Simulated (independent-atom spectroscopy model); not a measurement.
# X-ray fluorescence of Li₂MnO₂F

Material: Li₂MnO₂F, density 3.551 g/cm³ (from a DFT-relaxed cell). Calculated with the Sherman equation for a thick sample under monochromatic light: primary fluorescence only, ideal detector. Only a fixed set of main lines is modelled (Kα, Kβ; from Sc Lℓ, Lη, Lα, Lβ1-4,6,15, Lγ1-3; from Gd Mα and Mβ, which are rough), and Siegbahn partners within 80 eV are merged at their weighted mean. Lines under 1 keV or 0.3 % are left out.

Conditions: 40 keV photons, incidence 45°, take-off 45° from the surface.

```csv
energy (keV),assignment,relative intensity,depth (μm)
5.895,"Mn Kα1,2",100.0,39
6.490,"Mn Kβ1,3",17.4,51
```

The depth is the 1/e sampling depth of each line in this geometry.

No peak is listed for Li, O, F: its lines are not excited, lie outside the range or fall under the cut.
